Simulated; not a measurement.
**Ca: what changed settings do**

The reference input for the program (plane-wave DFT with PAW):

```yaml
crystal:
  lattice:
    - [3.48865634, 0.0, 0.0]
    - [0.0, 3.48865634, 0.0]
    - [0.0, 0.0, 3.48865634]
  atoms:
    - { symbol: Ca, position: [0.0, 0.0, 0.0] }
basis:
  ecutwfc: 420
kpoints:
  mp_grid: { grid: [8, 8, 8] }
hamiltonian:
  xc: pbe
scf:
  occupations: { method: gaussian, width: 0.1 }
output:
  forces: true
  stress: true
  eigenvalues: true
```

Command:

```bash
dft run input.yaml --threads 1 --pin off --max-ram 1331MiB --backend cpu --events-out ev --progress --plain --runs-dir out
```

The run converges in 6 SCF iterations on 35 irreducible k-points: pressure 0.41 GPa, no gap.

The inputs are trials, many of them unsound on purpose. Their numbers show the effect of the settings and aren't properties of the material. Each trial's input is given as a difference from the reference's; energies are extrapolated to zero smearing where there is one, and pressure is positive in compression. Charged cells sit in a uniform background, and their pressures hang on that convention.

Trial 1:

```diff
 crystal:
   atoms:
-    - { symbol: Ca, position: [0.0, 0.0, 0.0] }
+    - { symbol: Ca, position: [0.45, 0.399, 0.801] }
 basis:
-  ecutwfc: 420
+  ecutwfc: "27 Ry"
 hamiltonian:
+  hubbard: { sites: [{ species: Ca, l: d }] }
 scf:
+  max_iter: 79
```

What happens?

The program refuses the input:

```text
Error: inconsistent input (hamiltonian.hubbard.sites[].u_eff, hamiltonian.hubbard.sites[].u, hamiltonian.hubbard.sites[].exx): hamiltonian.hubbard: each entry needs `u_eff:` (Dudarev), `u:` and optionally `j:` (Liechtenstein), or `exx:` (on-site exact exchange)
```

Next try, with these keys changed back:

```diff
 hamiltonian:
-  hubbard: { sites: [{ species: Ca, l: d }] }
```

The run converges in 6 SCF iterations on 35 irreducible k-points: energy 0.36 meV per atom above the reference, pressure 0.41 GPa, no gap. It warns that the cutoff lies under the recommended one, 420 eV for these potentials.

Trial 2:

```diff
 crystal:
   atoms:
-    - { symbol: Ca, position: [0.0, 0.0, 0.0] }
+    - { symbol: Ca, position: [0.0, 0.0, 0.0], spin: 1.0 }
+total_charge: 12
 scf:
+  lower_state_search: "off"
+  max_iter: 82
 output:
+  populations: true
+magnetization:
+  spin_polarized: true
+  magnetic_field: 10
```

What happens?

The program refuses the input:

```text
Error: inconsistent input (total_charge): 12 leaves -2.000 electrons of the 10 valence electrons — a charged cell must keep at least one electron
```

Next try, with these keys changed back:

```diff
-total_charge: 12
```

The run converges in 17 SCF iterations on 35 irreducible k-points: pressure 0.41 GPa, no gap, cell moment 0.00 μB (in the typed magnetic field). It warns that the starting moments were lost.

Trial 3 (volume scaled):

```diff
 crystal:
   lattice:
-    - [3.48865634, 0.0, 0.0]
-    - [0.0, 3.48865634, 0.0]
-    - [0.0, 0.0, 3.48865634]
+    - [3.93954157, 0.0, 0.0]
+    - [0.0, 3.93954157, 0.0]
+    - [0.0, 0.0, 3.93954157]
 hamiltonian:
-  xc: pbe
+  xc: pw92
 scf:
+  max_iter: 20
```

What does the program give?

The run converges in 6 SCF iterations on 35 irreducible k-points: pressure -2.80 GPa, no gap.

Trial 4:

```diff
 kpoints:
-  mp_grid: { grid: [8, 8, 8] }
+  mp_grid: { kspacing: 0.42 }
 scf:
-  occupations: { method: gaussian, width: 0.1 }
+  occupations: { method: gaussian, width: 0.0071 }
+  n_extra_bands: 30
```

What does the program give?

The run converges in 6 SCF iterations on 10 irreducible k-points: energy 7.64 meV per atom above the reference, pressure 0.19 GPa, no gap.

Trial 5 (the one atom moved, which only shifts the crystal as a whole):

```diff
 crystal:
   atoms:
-    - { symbol: Ca, position: [0.0, 0.0, 0.0] }
+    - { symbol: Ca, position: [0.0, 0.057328662, 0.0] }
 kpoints:
-  mp_grid: { grid: [8, 8, 8] }
+  mp_grid: { grid: [8, 5, 2] }
 hamiltonian:
+  dispersion: none
+accuracy: high
```

What does the program give?

The run converges in 8 SCF iterations on 30 irreducible k-points: pressure 0.20 GPa, no gap. It warns that the mesh lowers the symmetry.

Trial 6:

```diff
 kpoints:
-  mp_grid: { grid: [8, 8, 8] }
+  mp_grid: { grid: [6, 6, 6] }
 scf:
+  convergence: { dr2_threshold: "1e-8 eV" }
```

What happens?

The run converges in 6 SCF iterations on 20 irreducible k-points: energy 1.27 meV per atom below the reference, pressure 0.54 GPa, no gap. It warns that the SCF threshold is loose for the stress.

Trial 7:

```diff
+total_charge: -0.1
 kpoints:
-  mp_grid: { grid: [8, 8, 8] }
+  mp_grid: { grid: [3, 1, 5], shift: [0, 0, 0.5] }
 hamiltonian:
+  dispersion: d3bj
 scf:
-  occupations: { method: gaussian, width: 0.1 }
+  occupations: { method: tetrahedron }
 output:
+  optics: { e_range: [0, 10], sigma: 0.2 }
+  populations: true
```

How does this run end?

The run converges in 8 SCF iterations on 6 irreducible k-points: pressure -1.45 GPa (with the neutralising background of the charged cell), no gap. It warns that the printed bands weren't solved further after the SCF; that optics were asked on partly filled bands; that the mesh lowers the symmetry; that forces and stress under tetrahedra may miss the energy's slope.

Trial 8:

```diff
 kpoints:
+  band_path: { path: [VBM, CBM], npoints: 5 }
```

How does this run end?

The run converges in 6 SCF iterations on 35 irreducible k-points: the reference's energy to 0.01 meV per atom, pressure 0.41 GPa, no gap.

Trial 9:

```diff
+total_charge: 0.5
 basis:
+  ecutrho_ratio: 3
 scf:
-  occupations: { method: gaussian, width: 0.1 }
+  occupations: { method: methfessel_paxton, width: 0.016 }
```

What does the program give?

The run converges in 6 SCF iterations on 35 irreducible k-points: pressure 7.29 GPa (with the neutralising background of the charged cell), no gap. It warns that the density cutoff lies under the recommended one.

Trial 10:

```diff
 basis:
-  ecutwfc: 420
+  ecutwfc: 320
 scf:
+  eigensolver: { real_solve: false }
+  max_iter: 98
```

What does the program give?

The run converges in 6 SCF iterations on 35 irreducible k-points: energy 4.88 meV per atom above the reference, pressure 0.42 GPa, no gap. It warns that the cutoff lies under the recommended one, 420 eV for these potentials.

Time and hardware: 11 of the runs behind this took 1.5 to 8.9 s of wall time each (median 2.9 s), on one thread (processor not recorded). Among them: PBE+D3(BJ) single point, 2.7 s; PBE single point (9 runs), 1.5 to 8.9 s each. This isn't a like-for-like benchmark. The program was a development build.
